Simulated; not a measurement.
Sb in space group I-43m (No. 217; Sb on 8c) at seven volumes, DFT-PBE+D3(BJ) with PAW potentials, atoms relaxed at each in a fixed cubic cell. One row is withheld.

```json
[
 {"V (Å³/atom)": "32.941", "P (GPa)": "1.53"},
 {"V (Å³/atom)": "34.027", "P (GPa)": "0.82"},
 {"V (Å³/atom)": "35.113", "P (GPa)": "0.30"},
 {"V (Å³/atom)": "36.199", "P (GPa)": "0.00"},
 {"V (Å³/atom)": "37.285", "P (GPa)": "-0.38"},
 {"V (Å³/atom)": "38.371", "P (GPa)": "-0.59"},
 {"V (Å³/atom)": "39.457", "P (GPa)": "?"}
]
```

Task: Fit the shown pressures and predict the withheld one.

Result: P = (3/2)B₀(x^(7/2) − x^(5/2))[1 + (3/4)(B′ − 4)(x − 1)] with x = (V₀/V)^(2/3). Least squares on the six rows gives V₀ = 35.999 Å³/atom, B₀ = 12.0 GPa, B′ = 8.25. At V = 39.457, x = 0.9407 and P = -0.74 GPa. The run itself gave -0.80 GPa. The shown pressures don't fall on a smooth curve to better than some hundredths of a GPa (atoms were relaxed only to forces of 0.01 eV/Å), so a miss of this size is within their scatter, and V₀ and B′ are rough.

The start of the workflow was typed in or built on a structure type; neither database checked (COD, Materials Project) lists it. It is not the phase usual at ambient conditions (space group No. 166). The cell was relaxed with PBE+D3(BJ) under the symmetry of its start; its stability against distortions is not shown here. Spin–orbit coupling is left out wherever it is not named.

Potentials: the later of the program's two PAW sets.
